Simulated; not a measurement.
## CsCl-type PaIn

The computed numbers are results of PBE, scalar-relativistic (collinear spin) in a plane-wave PAW code at 420 eV, 10×10×10 k-mesh, Gaussian smearing of 0.05 eV; PAW files: the program's generated set soft_2.

```
CELL_PARAMETERS angstrom
3.76474 0.00000 0.00000
0.00000 3.76474 0.00000
0.00000 0.00000 3.76474
ATOMIC_POSITIONS crystal
Pa 0.00000 0.00000 0.00000
In 0.50000 0.50000 0.50000
```

The cell came from substitution into a structure type; no database entry of this phase was matched, which doesn't show that none exists.

Magnetic state: ferromagnetic, site spin moments Pa 1.03 μB.

The cell above was scaled in volume, its shape and atoms being fixed by the lattice's symmetry. Energies are counted from the cell above.

```json
{"V (Å³/atom)": "25.21", "ΔE (meV/atom)": "16.3", "P (GPa)": "3.6", "largest moment (μB)": "0.00"}
{"V (Å³/atom)": "25.61", "ΔE (meV/atom)": "9.1", "P (GPa)": "2.2", "largest moment (μB)": "0.05"}
{"V (Å³/atom)": "26.15", "ΔE (meV/atom)": "5.0", "P (GPa)": "0.4", "largest moment (μB)": "0.14"}
{"V (Å³/atom)": "26.68", "ΔE (meV/atom)": "0.0", "P (GPa)": "0.0", "largest moment (μB)": "1.03"}
{"V (Å³/atom)": "27.21", "ΔE (meV/atom)": "2.4", "P (GPa)": "-1.4", "largest moment (μB)": "1.07"}
{"V (Å³/atom)": "27.75", "ΔE (meV/atom)": "9.4", "P (GPa)": "-2.7", "largest moment (μB)": "1.11"}
{"V (Å³/atom)": "28.55", "ΔE (meV/atom)": "?", "P (GPa)": "?", "largest moment (μB)": "?"}
{"V (Å³/atom)": "29.35", "ΔE (meV/atom)": "53.2", "P (GPa)": "-5.8", "largest moment (μB)": "1.18"}
```

**Question.** Fill in the withheld row.

**Answer.** ΔE (meV/atom): 27.3, P (GPa): -4.4, largest moment (μB): 1.15.

**Question.** Can a bulk modulus be trusted from these points?

**Answer.** No. The site moments jump between neighbouring points, so the points belong to different magnetic states and not to one curve.

The magnetic state changes along the curve.

Scalar-relativistic only: spin–orbit splittings of the heavy atoms' levels are missing. The run wasn't fully tested for a lower electronic state. Site moments are of spin, integrated over atomic spheres. The moments were started parallel, and the real magnetic order may be another. The run is a metal.

Time and hardware: 8 of the runs behind this (inputs of 2 atoms) took 7.2 to 14 s of wall time each (median 8.3 s), on 2 threads (processor not recorded). The program was a development build.
